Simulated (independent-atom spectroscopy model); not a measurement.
# X-ray reflectivity of Pt / GaN

Calculated: specular X-ray reflectivity by Parratt recursion with Névot-Croce roughness and Henke factors; no beam divergence or background; θ is the grazing angle of incidence, not 2θ. Photon energy 10000 eV; layers from the top.

```tsv
layer	density (g/cm³)	thickness (nm)	roughness of its top (nm)
Pt	20.62	11.8	0.67
GaN	6.15	substrate	0.3
```

(θ (°), log₁₀ R): (0.100, -0.01), (0.150, -0.02), (0.200, -0.03), (0.250, -0.04), (0.300, -0.06), (0.350, -0.08), (0.400, -0.13), (0.450, -0.25), (0.500, -0.69), (0.550, -1.80), (0.600, -1.27), (0.650, -1.33), (0.700, -1.82), (0.750, -3.14), (0.800, -2.37), (0.850, -2.07), (0.900, -2.18), (0.950, -2.64), (1.000, -4.09), (1.050, -3.31), (1.100, -2.83), (1.150, -2.80), (1.200, -3.07), (1.250, -3.75), (1.300, -4.45), (1.350, -3.63), (1.400, -3.41), (1.450, -3.49), (1.500, -3.81), (1.550, -4.38), (1.600, -4.40), (1.650, -4.07), (1.700, -3.98), (1.750, -4.09), (1.800, -4.37), (1.850, -4.67), (1.900, -4.64), (1.950, -4.51), (2.000, -4.50), (2.050, -4.61), (2.100, -4.81), (2.150, -4.95), (2.200, -4.96), (2.250, -4.93), (2.300, -4.96), (2.350, -5.06), (2.400, -5.19), (2.450, -5.28), (2.500, -5.32), (2.550, -5.34), (2.600, -5.39), (2.650, -5.48), (2.700, -5.57), (2.750, -5.64), (2.800, -5.69), (2.850, -5.74), (2.900, -5.80), (2.950, -5.88), (3.000, -5.95), (3.050, -6.02)

The reflectivity stays below one half from 0.5° on. Away from its ends the grid shows 7 minima deeper than 0.02 in log₁₀ R, and log₁₀ R is -6.0 at 3.05°.
